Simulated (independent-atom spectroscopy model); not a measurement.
## Angle-resolved photoemission from 6.6 nm WO₃ on GaN

Model calculation of the angle-resolved photoelectron peak ratio of a uniform film on a substrate, with effective attenuation lengths from TPP-2M inelastic mean free paths (nominal band gaps) corrected for elastic scattering by the single-scattering albedo, Dirac-Hartree-Slater cross sections, magic-angle geometry in the dipole approximation. Angles are from the surface normal. Film WO₃ (6.51 g/cm³) on GaN (6.15 g/cm³), photon energy 9251.7 eV, peaks W 3p3/2 (film) and Ga 2s (substrate).

Attenuation lengths: 8.08 nm for the film peak in the film, 9.07 nm for the substrate peak in the film and 9.61 nm in the substrate.

The ratio is R = R∞·[1 − exp(−d/(L_f cos θ))]/exp(−d/(L_s cos θ)), with L_f and L_s the first two lengths and R∞ = 1.296 the ratio of the bulk signals, which holds the third.

| emission angle (°) | film/substrate ratio |
| --- | --- |
| 0 | 1.50 |
| 10 | 1.53 |
| 20 | 1.63 |
| 30 | 1.83 |
| 40 | 2.20 |
| 45 | 2.48 |
| 50 | 2.89 |
| 55 | 3.50 |
